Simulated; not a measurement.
Relaxed candidate structures of SnSe:

**A**
```
CELL_PARAMETERS angstrom
      8.18064     0.00000     0.00000
      0.00000     4.12606     0.00000
      0.00000     0.00000     6.09103
ATOMIC_POSITIONS crystal
  Sn 0.10348 0.75000 0.18620
  Sn 0.60348 0.75000 0.31380
  Sn 0.89652 0.25000 0.81380
  Sn 0.39652 0.25000 0.68620
  Se 0.16422 0.75000 0.63278
  Se 0.66422 0.75000 0.86722
  Se 0.83578 0.25000 0.36722
  Se 0.33578 0.25000 0.13278
```

**B**
```xyz
8
Lattice="5.0755 0.0000 0.0000 0.0000 5.0755 0.0000 0.0000 0.0000 11.9746" Properties=species:S:1:pos:R:3 pbc="T T T"
Se     0.0000     2.5377     0.0000
Se     2.5377     0.0000     5.9873
Se     2.5377     2.5377     0.0000
Se     2.5377     2.5377     5.9873
Sn     0.0000     0.0000     1.4431
Sn     0.0000     0.0000     7.4304
Sn     0.0000     0.0000    10.5315
Sn     0.0000     0.0000     4.5442
```

**C**
```
SnSe
1.0
    5.02231     0.00000     0.00000
   -2.51116     4.34945     0.00000
    0.00000     0.00000    11.76912
Sn Se
4 4
Direct
  0.00000   0.00000   0.02681
  0.00000   0.00000   0.52681
  0.66667   0.33333   0.77509
  0.33333   0.66667   0.27509
  0.00000   0.00000   0.78493
  0.00000   0.00000   0.28493
  0.66667   0.33333   0.53879
  0.33333   0.66667   0.03879
```

**D**
```xyz
8
Lattice="4.1354 0.0000 0.0000 0.0000 4.1354 0.0000 0.0000 0.0000 11.8028" Properties=species:S:1:pos:R:3 pbc="T T T"
Sn     0.0000     0.0000     5.9014
Sn     2.0677     2.0677     2.8628
Sn     2.0677     2.0677     8.9400
Se     0.0000     0.0000     0.0000
Se     0.0000     0.0000     8.8669
Se     2.0677     2.0677     0.0000
Sn     2.0677     2.0677     5.9014
Se     0.0000     0.0000     2.9359
```

Q: Rank these by energy per atom (lowest first), as PBEsol (plane waves to 420 eV, PAW, scalar-relativistic) gives it.

A: A (reference), C (+0.17 eV/atom), D (+0.31 eV/atom), B (+0.92 eV/atom)

Q: Which candidates are metallic at this level, and what gaps do the others have?

A: No gap: A, B, D. C: 0.37 eV (no spin-orbit coupling).

Each run could gain symmetry but not lose that of its start, so entries can be saddle points. A shares its space group, Pnma, with the known GeS-type phase of SnSe, but is a different structure. All four are generated cells (placed on structure types, drawn at random, substituted or restacked) that were not matched to a known phase here. Static energies at zero pressure. No spin polarisation in the result.
